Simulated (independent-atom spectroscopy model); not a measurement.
Ion backscattering of NdMn₂Fe₁₀

Material: NdMn₂Fe₁₀, density 8.032 g/cm³ (from a DFT-relaxed cell). Simulated ion backscattering from a thin film (Rutherford cross sections with L'Ecuyer screening, mean atomic weights, no energy loss or resonances); ideal resolution, and atoms about as light as the ion give no peak.

Conditions: 0.1 MeV ¹H ions, scattering angle 160°.

```tsv
energy (keV)	assignment	relative intensity	kinematic factor	cross section (b/sr)
93.1	Mn	18.5	0.9313	82.9
93.2	Fe	100.0	0.9324	89.5
97.3	Nd	49.0	0.9733	438
```
